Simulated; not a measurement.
### Question
TaN in space group P-62m (No. 189; Ta on 1a, Ta on 2d, N on 3f) is relaxed with LDA (plane waves, PAW). What lattice parameters of the conventional cell result?

### Answer
a = 5.150 Å, c = 2.874 Å.

### Question
Give the free coordinates with the occupied sites.

### Answer
In one choice of origin and axes:

| atom | site | symmetry | x | y | z |
|---|---|---|---|---|---|
| Ta | 1a | -62m | 0.0000 | 0.0000 | 0.0000 |
| Ta | 2d | -6.. | 0.3333 | 0.6667 | 0.5000 |
| N | 3f | m2m | 0.0000 | 0.3934 | 0.0000 |

### Question
Is it a metal or does it have a gap at this level?

### Answer
No gap at this level.

The cell was relaxed with LDA under the symmetry of its start. The run is not spin-polarised. Spin–orbit coupling is left out wherever it is not named.

Potentials: the earlier of the program's two PAW sets. The files were generated under PBE; for other functionals the program regenerates the frozen cores, and for LDA and PBEsol the local potential too.
